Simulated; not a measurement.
Mg2H6Os in space group Fm-3m (No. 225; Mg on 8c, H on 24e, Os on 4a) at seven volumes, DFT-r²SCAN with PAW potentials, atoms relaxed at each in a fixed cubic cell. One row is withheld.

| V (Å³/atom) | P (GPa) | gap on the k-mesh (eV) |
|---|---|---|
| 7.413 | 9.50 | 3.97 |
| 7.657 | 5.84 | 3.92 |
| 7.901 | 2.73 | 3.88 |
| 8.146 | -0.01 | 3.84 |
| 8.390 | -2.31 | 3.80 |
| 8.635 | -4.35 | 3.75 |
| 8.879 | ? | ? |

Task: Fit the shown pressures and predict the withheld one.

Result: P = (3/2)B₀(x^(7/2) − x^(5/2))[1 + (3/4)(B′ − 4)(x − 1)] with x = (V₀/V)^(2/3). Least squares on the six rows gives V₀ = 8.146 Å³/atom, B₀ = 83.6 GPa, B′ = 3.93. At V = 8.879, x = 0.9442 and P = -6.08 GPa. The run itself gave -6.08 GPa.

Task: Do the same for the gap.

Result: A parabola in y = ln(V/V₀) gives E_g = 3.84 + (-1.4)y + (-1)y² eV; at y = 0.0862 that is 3.71 eV. The run gave 3.71 eV.

The first step of the workflow began from a Materials Project structure, measured or hypothetical; the Crystallography Open Database copy checked does not list it. Its standing as an ambient phase is unchecked. The cell was relaxed with r²SCAN under the symmetry of its start. At this level the phase is dynamically unstable (imaginary phonons). No spin polarisation was allowed. Scalar-relativistic: spin–orbit coupling is off unless named, which matters more the heavier the elements.

Potentials: the later of the program's two PAW sets.
